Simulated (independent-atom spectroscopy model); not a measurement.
Calculated for a thin film: kinematic factor at the mean atomic weight, Rutherford cross section in the laboratory frame with L'Ecuyer screening, area = atoms × cross section. Energy loss, isotope splitting and nuclear resonances are left out, resolution is ideal, and atoms about as light as the ion give no peak. Conditions: 3 MeV ⁷Li ions, scattering angle 160°.

Question: Which composition gives this spectrum?

| energy (keV) | relative intensity |
| --- | --- |
| 1838 | 100.0 |
| 2470 | 59.6 |

In this model the signal per atom, relative to the largest, is 0.197 for the peak at 1838, 1.00 for the peak at 2470.

A. CeFe₅
B. Ce₂Fe₁₇
C. Ce₂Fe₉
D. CeFe₂

Answer: B. Assignments: 1838 Fe, 2470 Ce. Intensity over signal per atom gives Fe 100.0/0.197 ≈ 510, Ce 59.6/1.00 ≈ 60, in the ratio 17 : 2.
